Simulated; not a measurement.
Bi:
```
Bi
1.0
    3.13087     0.00000     0.00000
    0.00000     3.13087     0.00000
    0.00000     0.00000    26.00000
Bi
1
Direct
  0.00000   0.00000   0.50000
```
The layer is periodic in x and y and isolated along z.

In-plane strain on the PBE-relaxed layer, atoms relaxed; DFT-PBE with PAW potentials. Strained cells keep their symmetry and size, so buckling under compression is not allowed; words on stability below refer to the unstrained layer.

| strain x / y (%) | ΔE (meV/atom) | tension xx (N/m) | tension yy (N/m) | work function (eV) |
|---|---|---|---|---|
| -4 / -4 | 68.8 | -3.14 | -3.14 | 4.50 |
| -2 / -2 | 16.1 | -1.38 | -1.38 | 4.55 |
| -1 / 0 | ? | ? | ? | ? |
| 0 / 0 | 0.0 | 0.00 | 0.00 | 4.58 |
| 1 / 0 | 1.1 | 0.37 | 0.21 | 4.59 |
| 2 / 2 | 13.9 | 1.08 | 1.08 | 4.61 |
| 4 / 4 | ? | ? | ? | ? |

Question: Some entries are withheld; supply them.

Answer: 
- -1 / 0, ΔE (meV/atom): 1.3
- -1 / 0, tension xx (N/m): -0.44
- -1 / 0, tension yy (N/m): -0.22
- -1 / 0, work function (eV): 4.58
- 4 / 4, ΔE (meV/atom): 51.9
- 4 / 4, tension xx (N/m): 1.89
- 4 / 4, tension yy (N/m): 1.89
- 4 / 4, work function (eV): 4.64

Space group P4/mmm (flat square-type). The layer was typed in or built on a layer type; whether it exists free-standing was not checked. It is flat by the symmetry kept. The cell was relaxed with PBE under the symmetry of its start; its stability against distortions is not shown here. Scalar-relativistic: spin–orbit coupling is off unless named, which matters more the heavier the elements.

Potentials: the later of the program's two PAW sets.
